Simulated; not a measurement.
Data:

P$_{2}$W:
```
P2W
1.0
    4.20864     1.56717     0.00000
   -4.20864     1.56717     0.00000
   -3.61815     0.00000     6.46724
P W
4 2
Direct
  0.13865   0.86135   0.02490
  0.86135   0.13865   0.97510
  0.39879   0.60121   0.60051
  0.60121   0.39879   0.39949
  0.84233   0.15767   0.29386
  0.15767   0.84233   0.70614
```

This is the LDA-relaxed structure.

Problem. All from the unnamed program at the LDA level (PAW), unless another level is named. Estimate the electronic character.

Solution. metallic (no gap).

Problem. What about the density of states at the Fermi level?

Solution. 0.23 states/eV per atom (mean over ±0.08 eV).

Problem. And the formation energy from the elements (no fitted shifts)?

Solution. -0.50 eV/atom.

Space group C2/m. The workflow started from a Materials Project entry (that database holds measured and hypothetical structures alike); the Crystallography Open Database files this formula in space group No. 12, but the cells were not matched. Whether it is the stable phase at ambient conditions was not checked. The cell was relaxed with LDA under the symmetry of its start; whether a distortion lowers the energy is not shown. No spin polarisation was allowed. The references are the lowest solids computed at this level, not always the standard phases. Scalar-relativistic: spin–orbit coupling is off unless named, which matters more the heavier the elements.

Potentials: the earlier of the program's two PAW sets. The files were generated under PBE; for other functionals the program regenerates the frozen cores, and for LDA and PBEsol the local potential too.
